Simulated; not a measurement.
# VBrO as a host for K

Computed with DFT PBE+U+D3(BJ), scalar-relativistic, plane waves, PAW.

Cutoff 420 eV; k points 8×6×4 on the computed 6-atom cell (Γ-centred); Gaussian smearing, width 0.02 eV; U_eff V 3.25 eV on the d shells (Löwdin-orthogonalised atomic orbitals); collinear spin from starting moments 1.71 1.71 0 0 0 0 μB for the host; each changed cell takes a mesh and smearing chosen by its own gap and starts from the host's moments or customary ones, or runs without spin. Cells and atoms are relaxed to the nearest stationary point that keeps the symmetry of their start (forces under 0.02 to 0.04 eV/Å, stress under 0.1 to 0.2 GPa); energies are at zero smearing, without zero-point or thermal terms.

Relaxed host (gap on the mesh 1.58 eV):

```
V Br O
1.0
     3.43996    0.00000    0.00000
     0.00000    3.78309    0.00000
     0.00000    0.00000    8.46838
V Br O
2 2 2
Direct
  0.50000 0.50000 0.10833
  0.00000 0.00000 0.89167
  0.00000 0.50000 0.32844
  0.50000 0.00000 0.67156
  0.00000 0.50000 0.96137
  0.50000 0.00000 0.03863
```

Cases: (1) 2 K in a 1×1×1 repeat of the cell, at (0.000 0.500 0.633), (0.500 0.000 0.367) in fractions of that repeat, 2.58 Å from the nearest atom of the relaxed host.

The table gives the energy per K taken from K metal (negative: uptake is favourable), the mean voltage, the swelling and the final surroundings.

```
case formula energy per K (eV) mean voltage (V)  ΔV (%) principal strains (%) nearest host atoms of the first K  gap (eV) moment (μB/cell)
   1    KVBrO              -1.28              1.28   +53.0      +19.5 +14.7 +11.7                5 (BrO) from 2.75 Å      1.75               6.0
```

Each ion keeps what symmetry its start has, so a lower place off a symmetric site can be missed, above all for H.

Voltages count 1 electron per K and hold for the ions inside the host, not for its break-up into other phases.

Relaxed structure of case 1:

```cif
data_structure
_symmetry_space_group_name_H-M 'Pmmn:1'
_symmetry_Int_Tables_number 59
_cell_length_a 3.9462
_cell_length_b 4.5194
_cell_length_c 9.4555
_cell_angle_alpha 90.000
_cell_angle_beta 90.000
_cell_angle_gamma 90.000
_cell_volume 168.64
loop_
_atom_site_label
_atom_site_type_symbol
_atom_site_symmetry_multiplicity
_atom_site_Wyckoff_symbol
_atom_site_fract_x
_atom_site_fract_y
_atom_site_fract_z
_atom_site_occupancy
V1 V 2 a 0.50000 0.50000 0.03829 1
Br1 Br 2 b 0.00000 0.50000 0.31803 1
O1 O 2 b 0.00000 0.50000 0.96226 1
K1 K 2 b 0.00000 0.50000 0.67107 1
```

The state reached may not be the lowest one. The program reads another magnetic order as possibly lower. Moments started parallel, and an antiferromagnetic order may lie lower. In KVBrO a bond of the host changes by more than 0.6 Å or the volume by a third: the framework has rearranged or swollen or shrunk strongly, and the figure may no longer describe a topotactic step.

Cost: 2 runs of about 2.8 core-minutes in all, on Intel Xeon 6975P-C (Granite Rapids) (shared hosts).